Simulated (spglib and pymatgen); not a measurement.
This cell was written in a non-standard basis with a shifted origin.

```xyz
8
Lattice="0.6967 -1.6554 3.6469 -11.7043 0.3729 -2.1262 0.9173 -5.8646 1.6941" Properties=species:S:1:pos:R:3 pbc="T T T"
Eu    -8.1180    -3.8139    -0.2514
Eu    -2.7245    -1.0681    -0.0354
Eu    -4.6972    -4.2837     1.1476
Eu   -11.0080    -1.1649    -0.7626
Ge    -0.8261    -5.5692     4.3560
Ge    -7.1369    -2.4505     2.4458
Ge    -5.8989    -1.4379     0.4032
Ge     0.4119    -4.5567     2.3134
```

Problem. What is the symmetry of this crystal? Give space group, standard cell and sites.

Solution. Orthorhombic, point group mmm, Pearson symbol oS8; the primitive cell holds 4 atoms. Sites, in one of the equivalent choices of origin:

Space group Cmcm (No. 63); a = 4.6454 Å, b = 11.1859 Å, c = 4.0652 Å, α = 90.00°, β = 90.00°, γ = 90.00°

| atom | site | symmetry | x | y | z |
|---|---|---|---|---|---|
| Eu | 4c | m2m | 0.0000 | 0.1396 | 0.2500 |
| Ge | 4c | m2m | 0.0000 | 0.4279 | 0.2500 |

Structure: Materials Project mp-20712, relaxed with DFT. By spglib and pymatgen, symprec 0.01 Å.
